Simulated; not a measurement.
hypothetical Ga2O3 (space group P-3m1)

```yaml
crystal:
  lattice:
    - [5.98629, 0.00000, 0.00000]
    - [-1.49657, 2.59214, 0.00000]
    - [0.00000, 0.00000, 6.97424]
  atoms:
    - { symbol: Ga, position: [0.16667, 0.66667, 0.20002] }
    - { symbol: Ga, position: [0.66667, 0.66667, 0.20002] }
    - { symbol: Ga, position: [0.33333, 0.33333, 0.79998] }
    - { symbol: Ga, position: [0.83333, 0.33333, 0.79998] }
    - { symbol: O, position: [0.00000, 0.00000, 0.00000] }
    - { symbol: O, position: [0.50000, 0.00000, 0.00000] }
    - { symbol: O, position: [0.16667, 0.66667, 0.69515] }
    - { symbol: O, position: [0.66667, 0.66667, 0.69515] }
    - { symbol: O, position: [0.33333, 0.33333, 0.30485] }
    - { symbol: O, position: [0.83333, 0.33333, 0.30485] }
```

The atoms are displaced by Q × the pattern below (from a DFPT mode at M = (0.5, 0.0, 0.0), largest move 1; Q in Å), at fixed cell. (q is in reciprocal vectors of the primitive cell; the cell shown is doubled to hold the pattern.)

| atom | x | y | z |
|---|---|---|---|
| Ga1 | 0.500 | -0.866 | 0.000 |
| Ga2 | -0.500 | 0.866 | 0.000 |
| Ga3 | 0.500 | -0.866 | 0.000 |
| Ga4 | -0.500 | 0.866 | 0.000 |
| O7 | 0.390 | -0.676 | 0.000 |
| O8 | -0.390 | 0.676 | 0.000 |
| O9 | 0.390 | -0.676 | 0.000 |
| O10 | -0.390 | 0.676 | 0.000 |

Atoms not listed stay in place.

Method: PBEsol (plane waves to 420 eV, PAW, scalar-relativistic). k mesh 13×13×5 (Γ-centred), Fermi-Dirac smearing 0.05 eV. The energy includes the smearing's −TS. Ga2O3 was placed on the given prototype; in this space group it isn't among the measured cells at hand, so it is a hypothetical phase, unless it forms under other conditions; the measured ambient cells at hand have space group No. 12 or 33 or 167. Ga2O3 was relaxed with its symmetry unable to fall. ΔE is measured from the undisplaced structure.

**Question.** Estimate the ΔE (meV/cell) and −dE/dQ from forces (eV/Å) for Q (Å) = -0.180, -0.120, -0.090, 0.030, 0.060, 0.090, 0.120, 0.150.

**Answer.** 
```csv
Q (Å),ΔE (meV/cell),−dE/dQ from forces (eV/Å)
-0.180,419,4.710
-0.120,185,3.098
-0.090,103,2.310
0.030,11,-0.764
0.060,46,-1.533
0.090,103,-2.310
0.120,185,-3.098
0.150,290,-3.899
```

(A displaced cell: forces are minus the slopes of the energy, force constants its curvatures, and phonons follow from these.)
